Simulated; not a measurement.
WC-type LuC

Computed with an electronic-structure code (plane waves, PAW, 420 eV cutoff): PBE, scalar-relativistic, no spin polarisation, Γ-centred 12×12×10 mesh, 0.05 eV Gaussian smearing. The datasets are the program's generated set soft_2.

```
Lu C
1.0
     3.47266    0.00000    0.00000
    -1.73633    3.00741    0.00000
     0.00000    0.00000    2.95000
Lu C
1 1
Cartesian
  0.0000 0.0000 0.0000
  1.7363 1.0025 1.4750
```

This is a trial structure made by placing the elements on a prototype's sites, so it needn't be the stable form.

The run above is the reference. The same cell was run again with other input settings; several of them aren't fit for production, so the rows show the settings' effect and aren't properties of the material.

```tsv
keys changed	outcome	ΔE (meV/atom)	P (GPa)	gap on the mesh (eV)	cell moment (μB)	largest force component (eV/Å)	SCF iterations	rough core-seconds	new warnings
none (reference)	converged	0.0	0.0	metal	–	0.000	–	–	–
scf.occupations.method: "gaussian" → "cold"; scf.occupations.width: 0.05 → 0.01; scf.mixing.algorithm: "broyden"; scf.mixing.beta: 0.1	converged	0.0	-0.1	metal	–	0.000	13	9	–
kpoints.mp_grid.grid: [12, 12, 10] → [15, 15, 12]; basis.xc_grid: 3; crystal.symmetry: {"detect": false}	converged	3.8	0.0	metal	–	0.000	8	70	–
kpoints.mp_grid.grid: [12, 12, 10] → [15, 15, 12]	converged	3.8	0.0	metal	–	0.000	7	14	–
scf.initial_density.chi_scale: 0.1	converged	0.0	0.0	metal	–	0.000	8	6	–
scf.mixing.preconditioner: "ldos"	converged	0.0	0.0	metal	–	0.000	8	6	–
```

These changes also left energy (to 0.1 meV/atom), pressure, gap, moment and forces as in the reference: scf.n_extra_bands: 32 | scf.mixing.algorithm: "anderson"; scf.mixing.beta: 0.05; scf.mixing.ndim: 8; scf.n_extra_bands: 16.

ΔE is the energy with the smearing extrapolated to zero. It is left out where the change alters the Hamiltonian or the spin treatment. The varied runs start from atomic densities (corrected by the program's trained start where that serves), with the default search for lower states unless a row changes it.

Task: What happens with these changes: kpoints.mp_grid.grid: [12, 12, 10] → [6, 6, 5]; hamiltonian.xc: "pbe" → "rpbe"?

Result: outcome converged, P (GPa) 3.4, gap on the mesh (eV) metal, largest force component (eV/Å) 0.000, SCF iterations 7, rough core-seconds 2.

Changing scf.initial_density.chi_scale only steers the path to self-consistency, so the energy stays within 0.5 meV/atom.

Changing scf.mixing.preconditioner only steers the path to self-consistency, so the energy stays within 0.5 meV/atom.

Of the reference: No spin–orbit coupling, a notable omission for heavy elements. The cell is a metal with an odd number of electrons, and spin polarisation wasn't tried.

Hardware used for the timed runs behind this: 2 threads of Arm Neoverse V2. The hosts were shared with other jobs. The program was a development build.
